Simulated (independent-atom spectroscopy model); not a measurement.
**Electron backscattering and penetration of DyGe₃**

Material: DyGe₃, density 7.696 g/cm³ (from a cell in the Crystallography Open Database). Monte Carlo simulation with 6000 electron tracks, free-atom Dirac elastic cross sections and the Joy-Luo stopping power; no straggling, secondaries or channelling.

Beam tilt 45° from the normal.

```csv
beam (keV),backscatter coefficient,mean exit energy / beam energy,depth holding 99 % of tracks (nm),median deposition depth (nm),radius holding 90 % of exits (nm)
20,0.48,0.78,1200,320,660
30,0.48,0.78,2300,640,1300
50,0.50,0.78,5200,1500,3100
```

Run: 2.7 s of CPU time on 1 thread of Intel(R) Xeon(R) Processor @ 2.60GHz (shared host), peak memory 0.87 GiB.
